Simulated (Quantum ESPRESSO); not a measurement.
pw.x input (Quantum ESPRESSO 7.5; PBE, PseudoDojo stringent norm-conserving files, scalar-relativistic):

```
&CONTROL
  calculation = 'scf'
  pseudo_dir = './pseudo'
  outdir = './out'
  tprnfor = .true.
  tstress = .true.
/
&SYSTEM
  ibrav = 0
  nat = 4
  ntyp = 3
  ecutwfc = 120.0
  ecutrho = 480.0
  occupations = 'smearing'
  smearing = 'fd'
  degauss = 0.002
  nbnd = 42
/
&ELECTRONS
  conv_thr = 4e-10
/
ATOMIC_SPECIES
S 32.0600 S.upf
Se 78.9710 Se.upf
Cd 112.4140 Cd.upf
CELL_PARAMETERS angstrom
  4.211870514184   0.000000000000   0.000000000000
 -2.105935257092   3.647586862734   0.000000000000
  0.000000000000   0.000000000000   6.871492030000
ATOMIC_POSITIONS crystal
S   0.000000000000   0.000000000000   0.121505983200
Se   0.333333333333   0.666666666667   0.626821161300
Cd   0.000000000000   0.000000000000   0.488905031100
Cd   0.333333333333   0.666666666667   0.010767824500
K_POINTS automatic
9 9 4 0 0 0
```

End of the output:

```

[...]
     the Fermi energy is     8.1354 ev
!    total energy              =   -1399.38305471 Ry
     estimated scf accuracy    <          2.0E-10 Ry
     smearing contrib. (-TS)   =      -0.00000000 Ry
     internal energy E=F+TS    =   -1399.38305471 Ry
     The total energy is F=E-TS. E is the sum of the following terms:
     one-electron contribution =   -1191.21903989 Ry
     hartree contribution      =     578.87941781 Ry
     xc contribution           =    -160.77368474 Ry
     ewald contribution        =    -626.26974789 Ry
     convergence has been achieved in  10 iterations
     Forces acting on atoms (cartesian axes, Ry/au):
     atom    1 type  1   force =     0.00000000    0.00000000   -0.00064402
     atom    2 type  2   force =     0.00000000   -0.00000000    0.00074187
     atom    3 type  3   force =     0.00000000    0.00000000   -0.00049910
     atom    4 type  3   force =     0.00000000    0.00000000    0.00040125
     Total force =     0.001173     Total SCF correction =     0.000017
     Computing stress (Cartesian axis) and pressure
          total   stress  (Ry/bohr**3)                   (kbar)     P=       29.11
   0.00019604  -0.00000000   0.00000000           28.84       -0.00        0.00
  -0.00000000   0.00019604   0.00000000           -0.00       28.84        0.00
   0.00000000   0.00000000   0.00020151            0.00        0.00       29.64
```
In a gapped system the printed Fermi energy is only some level inside the gap.

Spin-orbit coupling is not included.

Geometry relaxed with PBEsol.
